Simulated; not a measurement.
CsCl: computed property card

CsCl:
```yaml
crystal:
  lattice:
    - [0.00000, 3.50329, 3.50329]
    - [3.50329, 0.00000, 3.50329]
    - [3.50329, 3.50329, 0.00000]
  atoms:
    - { symbol: Cs, position: [0.00000, 0.00000, 0.00000] }
    - { symbol: Cl, position: [0.50000, 0.50000, 0.50000] }
```

Space group Fm-3m (No. 225), rock salt; conventional cell a = 7.007 Å, b = 7.007 Å, c = 7.007 Å, α = 90.00°, β = 90.00°, γ = 90.00°.

Method: DFT-r²SCAN with PAW potentials. Structure relaxed to zero pressure with the same functional. Other levels are named where they apply.

**Cell and energy**

- Volume per atom: 43.00 Å³
- Density: 3.25 g/cm³
- Formation energy from the elements (no fitted shifts): -2.19 eV/atom

**Electronic structure**

- Band gap = 5.48 eV (smallest direct gap 5.51 eV)
- Valence-band maximum = at X
- Conduction-band minimum = at Γ
- Electron effective mass = 0.42 mₑ (isotropic)
- Electron effective mass with spin–orbit coupling = 0.42 mₑ (isotropic)
- Hole effective mass with spin–orbit coupling = 1.4, 1.4, 11 mₑ (principal values)
- HSE06 gap on the r²SCAN cell = 6.17 eV
- Gap with spin–orbit coupling = 5.41 eV

**Mechanics**

Bulk modulus (Birch–Murnaghan fit): 14.3 GPa
Pressure derivative B′: 5.2

**Charges**

- Bader charges = Cs +0.86, Cl -0.86 e

The first step of the workflow began from a Materials Project structure, measured or hypothetical; the Crystallography Open Database files this formula in space group No. 225, but the cells were not matched. It is not the phase usual at ambient conditions (space group No. 221). The cell was relaxed with r²SCAN under the symmetry of its start; its stability against distortions is not shown here. The references are the lowest solids computed at this level, not always the standard phases (solids in place of the gases). Spin–orbit coupling is left out wherever it is not named.

Potentials: the later of the program's two PAW sets.
